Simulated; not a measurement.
MnPS₃:
```
CELL_PARAMETERS angstrom
      3.01533     5.22538     0.00000
     -3.01533     5.22538     0.00000
     -1.98883     0.00000     6.50593
ATOMIC_POSITIONS crystal
  Mn 0.66726 0.66726 0.00000
  Mn 0.33274 0.33274 0.00000
  P  0.05603 0.94397 0.16886
  P  0.94397 0.05603 0.83114
  S  0.08203 0.59287 0.24865
  S  0.91797 0.40713 0.75135
  S  0.59287 0.08203 0.75135
  S  0.40713 0.91797 0.24865
  S  0.24394 0.75606 0.75287
  S  0.75606 0.24394 0.24713
```
The run started spin-polarised and ended antiferromagnetic, with the two Mn moments of the cell opposed.

Relaxed with r²SCAN+D4.

Which orbitals make up the states near the band edges in plane-wave PAW r²SCAN+D4?

Top 1 eV of the valence band: S 3p 61 %, Mn 3d 32 %. Bottom 1 eV of the conduction band: Mn 3d 70 %, S 3p 10 %, P 3p 7 %, outside the projected shells 9 %. Projections are on Löwdin-orthogonalised atomic valence shells; empty p or d shells of many metals are not among them.

Tabulate the density of states.

States/eV per cell of 10 atoms, in 0.25 eV bins, energy from the valence-band maximum.

```csv
E (eV),total,S 3p,Mn 3d,P 3p
-7.85,0.00,0.00,0.00,0.00
-7.60,0.00,0.00,0.00,0.00
-7.35,0.00,0.00,0.00,0.00
-7.10,0.00,0.00,0.00,0.00
-6.85,1.00,0.42,0.01,0.47
-6.60,4.46,1.90,0.04,2.08
-6.35,2.53,1.10,0.04,1.16
-6.10,6.24,3.45,0.32,1.55
-5.85,8.76,4.88,0.38,2.20
-5.60,9.01,5.12,0.46,2.21
-5.35,1.61,1.02,0.05,0.37
-5.10,3.94,2.47,0.17,0.89
-4.85,2.45,1.56,0.10,0.55
-4.60,0.00,0.00,0.00,0.00
-4.35,0.06,0.04,0.01,0.00
-4.10,4.35,2.76,0.77,0.13
-3.85,8.50,4.63,3.07,0.20
-3.60,9.30,4.78,3.69,0.23
-3.35,11.26,6.37,3.76,0.35
-3.10,13.19,7.16,4.73,0.47
-2.85,10.14,5.36,4.00,0.30
-2.60,13.24,7.47,4.84,0.32
-2.35,10.55,6.78,2.99,0.26
-2.10,11.25,7.47,3.06,0.21
-1.85,10.31,7.29,2.26,0.29
-1.60,5.36,4.11,0.78,0.20
-1.35,11.56,9.00,1.54,0.41
-1.10,0.94,0.76,0.10,0.03
-0.85,0.00,0.00,0.00,0.00
-0.60,0.05,0.03,0.02,0.00
-0.35,8.22,4.91,2.76,0.19
-0.10,7.73,4.89,2.33,0.17
0.15,0.00,0.00,0.00,0.00
0.40,0.00,0.00,0.00,0.00
0.65,0.00,0.00,0.00,0.00
0.90,0.00,0.00,0.00,0.00
1.15,0.00,0.00,0.00,0.00
1.40,0.00,0.00,0.00,0.00
1.65,0.00,0.00,0.00,0.00
1.90,0.51,0.08,0.27,0.06
2.15,3.41,0.54,1.91,0.32
2.40,3.96,0.49,2.50,0.35
2.65,9.33,0.78,6.81,0.60
2.90,8.05,0.69,6.06,0.39
3.15,6.02,1.09,2.83,0.87
3.40,12.17,2.89,5.16,1.36
3.65,7.91,2.60,1.95,1.00
3.90,8.71,2.75,1.66,1.98
4.15,6.62,1.97,1.42,1.52
4.40,9.74,2.55,2.07,2.45
4.65,5.88,1.43,0.98,1.41
4.90,3.14,0.62,0.37,0.69
5.15,3.09,0.71,0.17,0.73
5.40,5.64,1.41,0.31,1.29
5.65,7.15,1.85,0.26,1.76
5.90,2.38,0.60,0.06,0.37
6.15,2.10,0.32,0.06,0.12
6.40,5.52,0.52,0.15,0.15
6.65,4.42,0.37,0.11,0.11
```

Space group C2/m. The workflow started from a Materials Project entry (that database holds measured and hypothetical structures alike); the Crystallography Open Database copy checked does not list it. Whether it is the stable phase at ambient conditions was not checked. The cell was relaxed with r²SCAN+D4 under the symmetry of its start, as lowered by the spin order; whether a distortion lowers the energy is not shown. Magnetic state: antiferromagnetic, chosen from 5 collinear starts compared on coarse meshes (ties went to the first, and starts can fall back to one state), not a proven ground state. Other orbital occupations within this spin state were not tried. No Hubbard U is applied.

Potentials: the later of the program's two PAW sets.
